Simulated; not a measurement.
Wires are cut from relaxed bulk SiC (F-43m, 10.34 Å³/atom, gap on the mesh 1.24 eV); atoms and period are relaxed, and energies count from that bulk. Caps count from half an H2 molecule.

Level of theory: DFT PBEsol, scalar-relativistic, plane waves, PAW.

Cutoff 420 eV; k points 1×1×11 on the computed 22-atom cell (Γ-centred); Gaussian smearing, width 0.05 eV; no spin polarisation.

Start ([110] wire, 12 host atoms a period with H caps):

```yaml
crystal:
  lattice:
    - [16.10000, 0.00000, 0.00000]
    - [0.00000, 18.40000, 0.00000]
    - [0.00000, 0.00000, 3.08075]
  atoms:
    - { symbol: Si, position: [0.54784, 0.53587, 0.00000] }
    - { symbol: Si, position: [0.54784, 0.29909, 0.00000] }
    - { symbol: C, position: [0.54784, 0.59507, 0.50000] }
    - { symbol: C, position: [0.54784, 0.35829, 0.50000] }
    - { symbol: Si, position: [0.45216, 0.65427, 0.50000] }
    - { symbol: Si, position: [0.45216, 0.41748, 0.50000] }
    - { symbol: C, position: [0.64351, 0.47668, 0.00000] }
    - { symbol: Si, position: [0.64351, 0.41748, 0.50000] }
    - { symbol: C, position: [0.45216, 0.71346, 0.00000] }
    - { symbol: C, position: [0.45216, 0.47668, 0.00000] }
    - { symbol: Si, position: [0.35649, 0.53587, 0.00000] }
    - { symbol: C, position: [0.35649, 0.59507, 0.50000] }
    - { symbol: H, position: [0.62340, 0.25234, 0.00000] }
    - { symbol: H, position: [0.47227, 0.25234, 0.00000] }
    - { symbol: H, position: [0.60312, 0.62927, 0.50000] }
    - { symbol: H, position: [0.37660, 0.37073, 0.50000] }
    - { symbol: H, position: [0.69879, 0.51088, 0.00000] }
    - { symbol: H, position: [0.71908, 0.37073, 0.50000] }
    - { symbol: H, position: [0.50744, 0.74766, 0.00000] }
    - { symbol: H, position: [0.39688, 0.74766, 0.00000] }
    - { symbol: H, position: [0.28092, 0.48912, 0.00000] }
    - { symbol: H, position: [0.30121, 0.62927, 0.50000] }
```

Relax it.

The free energy falls by 4 meV/atom.

- excess energy (eV per host atom): -0.018
- line energy (eV/Å): -0.071
- period (Å): 3.099
- gap on the mesh (eV): 3.15
- highest filled level or Fermi level under vacuum (eV): 5.35

Relaxed structure:
```yaml
crystal:
  lattice:
    - [16.10000, 0.00000, 0.00000]
    - [0.00000, 18.40000, 0.00000]
    - [0.00000, 0.00000, 3.09931]
  atoms:
    - { symbol: Si, position: [0.54833, 0.53659, 0.00000] }
    - { symbol: Si, position: [0.54754, 0.30024, 0.00000] }
    - { symbol: C, position: [0.54597, 0.59464, 0.50000] }
    - { symbol: C, position: [0.54806, 0.35818, 0.50000] }
    - { symbol: Si, position: [0.45193, 0.65582, 0.50000] }
    - { symbol: Si, position: [0.45325, 0.41847, 0.50000] }
    - { symbol: C, position: [0.64226, 0.47534, 0.00000] }
    - { symbol: Si, position: [0.64344, 0.41755, 0.50000] }
    - { symbol: C, position: [0.45181, 0.71304, 0.00000] }
    - { symbol: C, position: [0.45274, 0.47690, 0.00000] }
    - { symbol: Si, position: [0.35747, 0.53630, 0.00000] }
    - { symbol: C, position: [0.35846, 0.59411, 0.50000] }
    - { symbol: H, position: [0.62278, 0.25182, 0.00000] }
    - { symbol: H, position: [0.47164, 0.25266, 0.00000] }
    - { symbol: H, position: [0.60245, 0.62919, 0.50000] }
    - { symbol: H, position: [0.37693, 0.37116, 0.50000] }
    - { symbol: H, position: [0.69895, 0.50950, 0.00000] }
    - { symbol: H, position: [0.71940, 0.36980, 0.50000] }
    - { symbol: H, position: [0.50693, 0.74887, 0.00000] }
    - { symbol: H, position: [0.39657, 0.74873, 0.00000] }
    - { symbol: H, position: [0.28143, 0.48864, 0.00000] }
    - { symbol: H, position: [0.30137, 0.62776, 0.50000] }
```

The gap is read on a mesh, which can miss the band edges, so it can be too wide.

Each run keeps its start's symmetry and one magnetic start, so lower states can exist.

It took 50 s on 4 threads of Intel(R) Xeon(R) Platinum 8488C (Sapphire Rapids), on a shared host, peak memory 1.5 GiB.